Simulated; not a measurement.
Question: CsSnBr3 (cubic perovskite, Pm-3m) is relaxed with PBEsol in a plane-wave PAW code. What lattice parameters of the conventional cell result?

Answer: a = 5.753 Å.

Question: Is it a metal or does it have a gap at this level?

Answer: No gap at this level.

The cell was relaxed with PBEsol under the symmetry of its start. Spin–orbit coupling is left out wherever it is not named.

Potentials: the later of the program's two PAW sets.
